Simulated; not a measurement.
EuN in the rocksalt structure

Level of theory: DFT, PBE+U (U_eff = 6 eV on Eu 4f), scalar-relativistic, collinear spin; plane waves to 420 eV with PAW datasets, 6×6×6 k-mesh, Gaussian smearing of 0.05 eV. The datasets are the program's generated set soft_2.

```xyz
2
Lattice="0.0000 2.5158 2.5158 2.5158 0.0000 2.5158 2.5158 2.5158 0.0000" Properties=species:S:1:pos:R:3 pbc="T T T"
Eu    2.5158    2.5158    2.5158
N     0.0000    0.0000    0.0000
```

The start was a prototype's sites filled with these elements; the Crystallography Open Database holds the compound in this structure.

Starting moments: Eu 6.6 μB on each such atom, all parallel.

Two runs on this cell, alike but for how the open shells were started and searched, both converged. The ends of their outputs, energies left out:

Run A:

```
Magnetization: 6.0000 μB (14.0000 up, 8.0000 down)
Absolute magnetization: 6.3498 μB (∫|ρ↑−ρ↓|, with the PAW one-centre terms)
Per-site moments (μB) at R_I (Å): [(5.96127, 1.03776), (-0.17325, 1.03776)]
Entropy (-TS):   -0.000186 eV (-0.093 meV/atom)
Fermi energy:    13.909039 eV
--- Stress (GPa, compression-positive) ---
        0.150512      -0.654740      -0.654740
       -0.654740       0.150512      -0.654740
       -0.654740      -0.654740       0.150512
  P = ⅓ Tr σ = 0.1505 GPa (1.505 kbar)
--- Löwdin populations: 2 sites ---
  site symbol       q [e]    m [muB]
     0     Eu     16.4172     6.1703
     1      N      5.5304    -0.1990
--- Occupation matrices: 1 shell (run DFT+U table (all-electron-ortho-atomic); ε = 4.11e-3) ---
  Eu0 f_4F up     Tr n = 6.0401  λ = 0.069 0.994 0.994 0.995 0.996 0.996 0.996  [z3 0.33 (T1u 0.99) T1u(0.99) | 6× z(x2-y2) 0.17 (T2u 0.50) T2u(0.50)]
  Eu0 f_4F dn     Tr n = 0.0508  λ = 0.001 0.004 0.004 0.005 0.011 0.011 0.014  [4× xyz 0.25 (T2u 0.75) T2u(0.75) | 3× z3 0.33 (T1u 1.00) T1u(1.00)]
```

Run B:

```
an eigenvalue changed by more than its tolerance at an iteration that met the thresholds in force, so the SCF went on 1 time: the last check found none over its tolerance
Magnetization: 6.0000 μB (14.0000 up, 8.0000 down)
Absolute magnetization: 7.2937 μB (∫|ρ↑−ρ↓|, with the PAW one-centre terms)
Per-site moments (μB) at R_I (Å): [(6.42206, 1.03776), (-0.62814, 1.03776)]
Entropy (-TS):   -0.003022 eV (-1.511 meV/atom)
Fermi energy:    12.902726 eV
--- Stress (GPa, compression-positive) ---
        8.868651       0.000000       0.000000
        0.000000       8.868651       0.000000
        0.000000       0.000000       8.868651
  P = ⅓ Tr σ = 8.8687 GPa (88.687 kbar)
--- Löwdin populations: 2 sites ---
  site symbol       q [e]    m [muB]
     0     Eu     16.5854     6.7441
     1      N      5.3924    -0.7487
--- Occupation matrices: 1 shell (run DFT+U table (all-electron-ortho-atomic); ε = 1.01e-3) ---
  Eu0 f_4F up     Tr n = 6.6621  λ = 0.909 0.909 0.909 0.982 0.982 0.982 0.988  [3× z3 0.33 (T1u 1.00) T1u(1.00) | 3× z(x2-y2) 0.33 (T2u 1.00) T2u(1.00) | xyz 1.00 (A2u 1.00) A2u(1.00)]
  Eu0 f_4F dn     Tr n = 0.0321  λ = 0.000 0.003 0.003 0.003 0.008 0.008 0.008  [xyz 1.00 (A2u 1.00) A2u(1.00) | 3× z(x2-y2) 0.33 (T2u 1.00) T2u(1.00) | 3× z3 0.33 (T1u 1.00) T1u(1.00)]
```

(1) Which run ended in a state above the other, and by how much?

(2) How was each started, and what does that suggest?

Answers:

(1) Run B, by 186 meV/atom. 

(2) The higher one: from atoms, symmetry kept, no search for lower states. The lower one: carried from the relaxation. That state was reached by 3 of 4 converged starts: carried from the relaxation; from atoms, default search; from atoms, wider search. Convergence alone doesn't show that the lowest state was found, so several starts are run and the lowest energy is kept. Here keeping the full symmetry without a search trapped the shell.

λ are the eigenvalues of the shell's occupation matrix; the brackets give the leading real orbital and the representation of each set, with weights.

No spin–orbit coupling, a notable omission for heavy elements. The order of the orbitals lowers the symmetry, along an axis that is one of several equivalent ones. Site moments are of spin, integrated over atomic spheres. For an f⁶ shell, the formal count of Eu here, Hund's rules give L = S = 3 and J = 0, a non-magnetic ion. Spin-polarised DFT, with or without U, favours a large spin moment instead, a known failure, so moments and magnetic energies here aren't predictions. The k-mesh is coarse, so small energy differences aren't converged.

The cell was relaxed in the lower state; the higher one stands under stress here and would win part of the difference back by relaxing.

Time and hardware: 5 of the runs behind this (inputs of 2 atoms) took 2.9 to 25 s of wall time each (median 16 s), on 2 threads of Arm Neoverse V1. Launch command: `dft run input.yaml --threads 2 --pin off --max-ram 2662MiB --backend cpu --events-out ev --progress --plain --runs-dir out`. The hosts were shared with other jobs. The program was a development build.
